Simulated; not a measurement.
A plane-wave DFT run (scalar-relativistic PAW potentials unless the input names others): input and command.

```yaml
crystal:
  lattice:
    - [5.4531428606, 0.0, 0.0]
    - [-2.7265714303, 4.7225602477, 0.0]
    - [0.0, 0.0, 6.3062593868]
  atoms:
    - { symbol: Na, position: [0.3333333333, 0.6666666667, 0.75] }
    - { symbol: Na, position: [0.6666666667, 0.3333333333, 0.25] }
    - { symbol: Cd, position: [0.3333333333, 0.6666666667, 0.25] }
    - { symbol: Cd, position: [0.6666666667, 0.3333333333, 0.75] }
basis:
  ecutwfc: 420
kpoints:
  mp_grid: { grid: [1, 1, 1] }
hamiltonian:
  xc: pbe
scf:
  occupations: { method: gaussian, width: 0.1 }
  max_iter: 100
output:
  forces: true
  eigenvalues: true
  stress: true
```

```bash
dft run input.yaml --threads 1 --pin off --max-ram 2560MiB --backend cpu --events-out ev --progress --plain --runs-dir out
```

Abridged log:
```
Basis set: ecut = 420 eV, 3135 PW (Γ), exchange–correlation on 80×80×90 points (8 copies of the dense FFT grid, shifted against one another)
Bands: 35, of which v1, the nominal top of the filled ones, is band 29 counted from 1 (28 counted from 0)
Symmetry: 24 space group operations
k-points: 1
SCF iter   1: F=—  HF=-19480.936735 eV  |F-HF|=—  |Δ(HF+E_count)|=         —  Δρ=6.64e-3  dr2=1.32e-1  ethr=1.77e-3  ⟨swp⟩=9.0  Hψ=157  notcnv=0
SCF iter   2: F=—  HF=-19480.923402 eV  |F-HF|=—  |Δ(HF+E_count)|=   1.33e-2  Δρ=4.20e-3  dr2=5.59e-2  ethr=2.27e-4  ⟨swp⟩=1.0  Hψ=43  notcnv=0
SCF iter   3: F=—  HF=-19480.919091 eV  |F-HF|=—  |Δ(HF+E_count)|=   4.31e-3  Δρ=6.27e-4  dr2=6.58e-4  ethr=9.63e-5  ⟨swp⟩=2.0  Hψ=48  notcnv=0
SCF iter   4: F=—  HF=-19480.919566 eV  |F-HF|=—  |Δ(HF+E_count)|=   4.76e-4  Δρ=3.57e-4  dr2=1.75e-4  ethr=1.13e-6  ⟨swp⟩=2.0  Hψ=61  notcnv=0
SCF iter   5: F=—  HF=-19480.919599 eV  |F-HF|=—  |Δ(HF+E_count)|=   3.24e-5  Δρ=6.89e-5  dr2=6.25e-6  ethr=3.01e-7  ⟨swp⟩=2.0  Hψ=61  notcnv=0
SCF iter   6: F=—  HF=-19480.919854 eV  |F-HF|=—  |Δ(HF+E_count)|=   2.55e-4  Δρ=1.49e-5  dr2=5.09e-7  ethr=1.08e-8  ⟨swp⟩=2.0  Hψ=56  notcnv=0
SCF iter   7: F=-19480.919855 eV  HF=-19480.919855 eV  |F-HF|=3.51e-8  |Δ(HF+E_count)|=   1.42e-6  Δρ=4.26e-6  dr2=2.09e-8  ethr=1.72e-10  ⟨swp⟩=10.0  Hψ=136  notcnv=0
SCF 1 converged in 7 iterations: F = -19480.919855 eV  dr2 = 2.09e-8
SCF converged after 7 iterations
Free energy (F): -19480.919855 eV
Harris-Foulkes:  -19480.919855 eV  (|F-HF|=3.51e-8)
Internal energy: -19480.919855 eV  (E = F + TS)
E sigma→0 (E₀):  -19480.919855 eV
Fermi energy:    4.405389 eV
--- Forces (eV/Å), atoms counted from 1 ---
  atom   1  Na     0.00000000     0.00000000     0.00000000
  atom   2  Na     0.00000000     0.00000000     0.00000000
  atom   3  Cd     0.00000000     0.00000000     0.00000000
  atom   4  Cd     0.00000000     0.00000000     0.00000000
--- Stress (GPa, compression-positive) ---
       -5.966602       0.000000       0.000000
        0.000000      -5.966602       0.000000
        0.000000       0.000000      10.621125
  P = ⅓ Tr σ = -0.4374 GPa (-4.374 kbar)
```

Find the fault.

The fault is one k-point for a small cell (kpoints.mp_grid.grid: [12, 12, 8] → [1, 1, 1], the first being the value of the sound run). Setting it back cures it. The run converged all the same, with an energy at zero smearing 25.19 meV/atom below the reference's, pressure -0.44 GPa, largest force 0.000 eV/Å, gap on the mesh 2.00 eV, so convergence alone doesn't show that an input is right. A reference run on usual settings, whose relaxation ended at this geometry, converged, and the end of its own relaxation has pressure 0.00 GPa, largest force 0.000 eV/Å, no gap on the mesh.

Time: 0.66 s on 1 thread of Intel(R) Xeon(R) 6975P-C (Granite Rapids) (shared host), peak memory 0.33 GiB.